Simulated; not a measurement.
According to DFT-r²SCAN with PAW potentials, CsGeI$_{3}$ in the trigonal phase (R3m; Cs on 3a, Ge on 3a, I on 9b) relaxes to a = 8.436 Å, c = 10.766 Å. Cs has 12 nearest neighbours from 4.22 Å (cuboctahedral). Its formation energy from the elements is -0.94 eV/atom, with no fitted shifts.

It is gapped at this level: 1.10 eV (direct). The valence maximum lies at T and the conduction minimum at T. Gap from r²SCAN with spin–orbit coupling: 1.00 eV. The electron mass is 0.11, 0.54, 0.54 mₑ (principal values). The hole mass is 0.12, 0.19, 0.19 mₑ (principal values).

An equation-of-state fit gives a bulk modulus of 9.5 GPa.

The workflow started from a Materials Project entry (that database holds measured and hypothetical structures alike); the Crystallography Open Database files this formula in space group No. 160, but the cells were not matched. Its standing as an ambient phase is unchecked. Symmetry was held in the r²SCAN relaxation; whether a distortion lowers the energy is not shown. The references are the lowest solids computed at this level, not always the standard phases. Scalar-relativistic: spin–orbit coupling is off unless named, which matters more the heavier the elements.

Potentials: the later of the program's two PAW sets.
